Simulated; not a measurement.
# Ti$_{3}$VO$_{8}$ (Immm) at 2 levels of theory

One geometry, relaxed with PBE; plane waves with PAW potentials, scalar-relativistic. Collinear spin, ending at 1.0 μB a primitive cell. Gaps are the least over mesh and band path; pressure is positive in compression.

```cif
data_structure
_symmetry_space_group_name_H-M 'P 1'
_symmetry_Int_Tables_number 1
_cell_length_a 5.4817
_cell_length_b 5.4817
_cell_length_c 5.4817
_cell_angle_alpha 115.134
_cell_angle_beta 106.916
_cell_angle_gamma 106.517
_cell_volume 125.86
loop_
_atom_site_label
_atom_site_type_symbol
_atom_site_fract_x
_atom_site_fract_y
_atom_site_fract_z
_atom_site_occupancy
Ti1 Ti 0.00000 0.74950 0.74950 1
Ti2 Ti 0.00000 0.25050 0.25050 1
Ti3 Ti 0.50000 0.50000 0.00000 1
V1 V 0.50000 0.00000 0.50000 1
O1 O 0.69399 0.43862 0.74463 1
O2 O 0.69399 0.94936 0.25537 1
O3 O 0.80378 0.50000 0.30378 1
O4 O 0.80199 0.00000 0.80199 1
O5 O 0.30601 0.05064 0.74463 1
O6 O 0.30601 0.56138 0.25537 1
O7 O 0.19622 0.50000 0.69622 1
O8 O 0.19801 0.00000 0.19801 1
```

```json
{"level": "PBE", "cutoff (eV)": "420", "k mesh": "8×8×8", "gap (eV)": "0", "pressure (GPa)": "0.0", "largest moment (μB)": "0.70"}
```

Question: What comes out on the same cell with r2SCAN?

Answer:
| level | cutoff (eV) | k mesh | gap (eV) | pressure (GPa) | largest moment (μB) |
| --- | --- | --- | --- | --- | --- |
| r2SCAN | 500 | 8×8×8 | 0.09 | -4.5 | 0.79 |

The state reached may not be the lowest one. Moments started parallel, and an antiferromagnetic order may lie lower.

It was reached by relaxing an invented guess, and it needn't be the stable form of this composition.

Run times: 3 of the runs behind this (inputs of 12 atoms) took 55 s to 2.9 min of wall time each, on 4 threads of Intel Xeon Platinum 8488C (Sapphire Rapids). Among them: PBE cell relaxation, 82 s; r2SCAN single point, 2.9 min. Launch command: `dft run input.yaml --threads 4 --pin off --max-ram 8192MiB --backend cpu --events-out ev --progress --plain --runs-dir out`. The times give a sense of scale, and aren't a controlled comparison. The hosts were shared with other jobs. The program was a development build.
